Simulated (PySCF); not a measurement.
## ClCrO2+ (SMILES [O]=[Cr+](=[O])[Cl]): properties at several levels of theory

| quantity | value | level | conditions |
|---|---|---|---|
| highest occupied level | -14.55 eV | PBE/def2-TZVPD, PySCF | [1] |
| highest occupied level | -18.30 eV | ωB97X/def2-TZVPD, PySCF | [1] |
| mean static polarisability | 44.1 bohr³ | PBE/def2-TZVPD, PySCF | [1] |
| mean static polarisability | 44.1 bohr³ | ωB97X/def2-TZVPD, PySCF | [1] |
| orbital gap | 1.58 eV | PBE/def2-TZVPD, PySCF | [1] |
| orbital gap | 8.40 eV | ωB97X/def2-TZVPD, PySCF | [1] |

[1] gas phase, geometry B3LYP-D3(BJ)/def2-SVP, charge +1, singlet assumed (the ground-state spin is uncertain).

Levels differ between rows, so values are not all on one footing.
